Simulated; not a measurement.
With PBE (plane waves, PAW), SiO2 in the cubic phase (Fd-3m; Si on 8a, O on 16c) relaxes to a = 7.461 Å. Si has 4 nearest neighbours from 1.62 Å (tetrahedral); O has 2 nearest neighbours from 1.62 Å (linear). Against the elements it lies at -2.75 eV/atom, with no fitted shifts.

It is gapped at this level: 5.37 eV (smallest direct gap 5.38 eV). The valence maximum lies on the Γ–L line, 92 % of the way from Γ and the conduction minimum at Γ. HSE06 on the same cell gives 7.08 eV. Electrons at the band edge weigh 0.58 mₑ (isotropic).

An equation-of-state fit gives a bulk modulus of 145 GPa. The relaxed-ion elastic constants in GPa are C11 = 184, C12 = 126, C44 = 80.4. The elastic constants imply a Debye temperature near 681 K. Perturbation theory gives ε∞ = 2.08. Born charges are Si +3.50, O -1.75 e. The phonon dispersion is unstable, down to 86i cm⁻¹. Without the LO–TO term the highest mode at Γ lies at 1171 cm⁻¹. Bader charges are Si +3.32, O -1.66 e.

This is a known high-temperature phase of the composition, computed here at zero pressure and temperature. Symmetry was held in the PBE relaxation. The references are the lowest solids computed at this level, not always the standard phases (solids in place of the gases).

Potentials: the later of the program's two PAW sets.
